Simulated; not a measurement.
**BaS$_{2}$: computed property card**

BaS$_{2}$:
```
CELL_PARAMETERS angstrom
      4.67664     2.39234     0.00000
     -4.67664     2.39234     0.00000
     -4.29797     0.00000     7.99093
ATOMIC_POSITIONS crystal
  Ba 0.85697 0.85697 0.75000
  Ba 0.14303 0.14303 0.25000
  S  0.19177 0.51455 0.47889
  S  0.80823 0.48545 0.52111
  S  0.51455 0.19177 0.02111
  S  0.48545 0.80823 0.97889
```

Space group C2/c (No. 15); conventional cell a = 9.353 Å, b = 4.785 Å, c = 9.073 Å, α = γ = 90.00°, β = 118.27°.

Method: DFT-r²SCAN with PAW potentials. Structure relaxed to zero pressure with the same functional. Other levels are named where they apply.

Cell and energy:

Volume per atom: 29.80 Å³
Density: 3.74 g/cm³
Formation energy from the elements (no fitted shifts): -1.67 eV/atom

Electronic structure:

Band gap: 1.95 eV (indirect)
Valence-band maximum: at L2 (k = 0.000, 0.500, 0.500 in fractions of the reciprocal vectors)
Conduction-band minimum: at Y2 (k = 0.500, 0.500, 0.000 in fractions of the reciprocal vectors)
Smallest direct gap on the standard path: 1.98 eV
Electron effective mass: 0.22, 0.59, 4.0 mₑ (principal values)
Hole effective mass: 0.71, 2.1, 21 mₑ (principal values)

Mechanics:

- Bulk modulus (Birch–Murnaghan fit) = 37.2 GPa
- Pressure derivative B′ = 4.3

Charges:

- Bader charges = Ba +1.50, S -0.75 e

The workflow started from a Materials Project entry (that database holds measured and hypothetical structures alike); the Crystallography Open Database files this formula in space group No. 15, but the cells were not matched. Whether it is the stable phase at ambient conditions was not checked. The cell was relaxed with r²SCAN under the symmetry of its start; whether a distortion lowers the energy is not shown. The references are the lowest solids computed at this level, not always the standard phases. Spin–orbit coupling is left out wherever it is not named.

Potentials: the later of the program's two PAW sets.
